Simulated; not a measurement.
The relaxed structure here is a generated cell of Pt: the first start was made by placing the elements on the sites of a structure type, and the end was not matched to a known phase here, so it may be hypothetical. Known forms of Pt include space group No. 225.

The end point of a relaxation of Pt. All values below come from PBEsol (plane waves to 420 eV, PAW, scalar-relativistic).

```cif
data_Pt2
_chemical_formula_sum 'Pt2'
_space_group_name_H-M_alt 'P 1'
_space_group_IT_number 1
_cell_length_a 2.72779
_cell_length_b 2.72779
_cell_length_c 4.69806
_cell_angle_alpha 90.000
_cell_angle_beta 90.000
_cell_angle_gamma 120.000
loop_
_space_group_symop_operation_xyz
  'x, y, z'
loop_
_atom_site_label
_atom_site_type_symbol
_atom_site_fract_x
_atom_site_fract_y
_atom_site_fract_z
_atom_site_occupancy
Pt1 Pt 0.33333 0.66667 0.25000 1
Pt2 Pt 0.66667 0.33333 0.75000 1
```

Problem. Find the space group and the Wyckoff positions (tolerance 0.01 Å).

Solution. Space group P6₃/mmc (No. 194); a = b = 2.728 Å, c = 4.698 Å, α = β = 90.00°, γ = 120.00°

```
atom  site  symmetry       x       y       z
----  ----  --------  ------  ------  ------
Pt      2c      -6m2  0.3333  0.6667  0.2500
```

This is the hcp (Mg type).

Problem. Give the shortest distances between elements (the closest pairs, up to four, under 3.6 Å).

Solution. Pt–Pt 2.73 Å.

```json
{
  "volume_per_atom": "15.14 Å³",
  "density": "21.40 g/cm³",
  "band_gap": "zero (metallic)",
  "Density of states at the Fermi level": "about 2.0 states/eV/atom (0.05 eV Fermi–Dirac broadening, 19×19×10 k-mesh)"
}
```

No spin polarisation in the result.

The run could not lose the symmetry of its start: the end is stationary, and may be a saddle point rather than a minimum.

All atoms sit on sites fixed by symmetry, so only the cell could relax.
